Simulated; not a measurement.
**Data sheet: WO₃ (DFT)**

WO3:
```
WO3
1.0
    3.79637     0.00000     0.00000
    0.00000     3.79637     0.00000
    0.00000     0.00000     3.79637
W O
1 3
Cartesian
  0.00000   0.00000   0.00000
  1.89818   0.00000   0.00000
  0.00000   0.00000   1.89818
  0.00000   1.89818   0.00000
```

Space group Pm-3m (No. 221), ReO3 type; conventional cell a = b = c = 3.796 Å, α = β = γ = 90.00°.

Method: plane-wave PAW r²SCAN. Geometry: relaxed at this level of theory. Other levels are named where they apply.

Cell and energy:

| Quantity | Result |
|---|---|
| Volume per atom | 13.68 Å³ |
| Density | 7.04 g/cm³ |
| Formation energy from the elements (no fitted shifts) | -2.24 eV/atom |

Electronic structure:

| Item | Result |
|---|---|
| Band gap | 0.94 eV (indirect) |
| Valence-band maximum | at R |
| Conduction-band minimum | at Γ |
| Smallest direct gap on the standard path | 2.03 eV |
| Electron effective mass, band 1 of 3 at the edge | 19 along [100], 0.39 along [110], 0.30 along [111] (mₑ) |
| Electron effective mass, band 2 of 3 at the edge | 0.17 along [100], 0.31 along [110], 0.25 along [111] (mₑ) |
| Electron effective mass, band 3 of 3 at the edge | 0.17 along [100], 0.17 along [110], 0.25 along [111] (mₑ) |

Mechanics:

| Item | Result |
|---|---|
| Bulk modulus (Birch–Murnaghan fit) | 2560 kbar |
| Pressure derivative B′ | 4.5 |
| Elastic constants (relaxed ions, GPa) | C11 = 668, C12 = 50.2, C44 = 74.9 |
| Mechanical stability | stable (all eigenvalues of C positive) |
| Hill bulk and shear moduli | 256 and 138 GPa |
| Young's modulus | 351 GPa |
| Poisson's ratio | 0.27 |
| Debye temperature from the elastic constants | 614 K |

A made-up cell: these elements were put on the sites of a structure type; the Crystallography Open Database copy checked does not list it. COD files the formula under space group No. 2, 14, 62, 129, 130, 191. Whether it is the stable phase at ambient conditions was not checked. Symmetry was held in the r²SCAN relaxation; its stability against distortions is not shown here. No spin polarisation was allowed. No Hubbard U is applied. The references are the lowest solids computed at this level, not always the standard phases (solids in place of the gases). Spin–orbit coupling is left out wherever it is not named.

Potentials: the later of the program's two PAW sets.
